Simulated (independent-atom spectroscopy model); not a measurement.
Electron backscattering and penetration of Na₂PHO₄

Material: Na₂PHO₄, density 2.476 g/cm³ (from a DFT-relaxed cell). Monte Carlo simulation with 6000 electron tracks, free-atom Dirac elastic cross sections and the Joy-Luo stopping power; no straggling, secondaries or channelling.

Input settings:

```yaml
task: "sem"
elements: ["Na", "P", "H", "O"]
counts: [2, 1, 1, 4]
density: 2.476   # g/cm^3
beam_energy: [3, 15, 20]   # keV
tilt: 70   # deg
```

Beam tilt 70° from the normal.

| beam (keV) | backscatter coefficient | mean exit energy / beam energy | depth holding 99 % of tracks (nm) | median deposition depth (nm) | radius holding 90 % of exits (nm) |
| --- | --- | --- | --- | --- | --- |
| 3 | 0.43 | 0.72 | 120 | 26 | 90 |
| 15 | 0.44 | 0.74 | 1800 | 430 | 1400 |
| 20 | 0.44 | 0.74 | 3000 | 720 | 2300 |

Run: 0.63 s of CPU time on 1 thread of Intel(R) Xeon(R) Processor @ 2.60GHz (shared host), peak memory 0.87 GiB.
